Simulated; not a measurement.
In PBEsol in a plane-wave PAW code, TiO₂ in the orthorhombic phase (Pbca; Ti on 8c, O on 8c, O on 8c) relaxes to a = 5.119 Å, b = 9.170 Å, c = 5.440 Å. O on 8c has 3 nearest neighbours from 1.91 Å (trigonal planar). Against the elements it lies at -3.08 eV/atom, with no fitted shifts.

The Kohn–Sham gap is 2.35 eV (direct). The valence maximum lies at Γ and the conduction minimum at Γ. HSE06 on the same cell gives 3.88 eV. The electron mass is 0.57, 5.1, 11 mₑ (principal values). The hole mass is 1.4, 1.4, 1.6 mₑ (principal values).

The bulk modulus is 196 GPa. The elastic constants imply a Debye temperature near 687 K.

The PBEsol relaxation kept the symmetry of its start. No spin polarisation was allowed. The references are the lowest solids computed at this level, not always the standard phases (solids in place of the gases).

Potentials: the earlier of the program's two PAW sets. The files were generated under PBE; for other functionals the program regenerates the frozen cores, and for LDA and PBEsol the local potential too.
